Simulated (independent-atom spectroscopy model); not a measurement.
**Li₄Ti₃Mn₃W₂O₁₆: electron backscattering and penetration**

Material: Li₄Ti₃Mn₃W₂O₁₆, density 5.008 g/cm³ (from a DFT-relaxed cell). Monte Carlo simulation with 6000 electron tracks, free-atom Dirac elastic cross sections and the Joy-Luo stopping power; no straggling, secondaries or channelling.

Beam tilt 0° from the normal.

| beam (keV) | backscatter coefficient | mean exit energy / beam energy | depth holding 99 % of tracks (nm) | median deposition depth (nm) | radius holding 90 % of exits (nm) |
| --- | --- | --- | --- | --- | --- |
| 2 | 0.26 | 0.68 | 50 | 16 | 23 |
| 10 | 0.28 | 0.69 | 590 | 190 | 320 |
| 20 | 0.29 | 0.69 | 1800 | 590 | 1000 |

Run: 0.93 s of CPU time on 1 thread of Intel(R) Xeon(R) Processor @ 2.60GHz (shared host), peak memory 0.87 GiB.
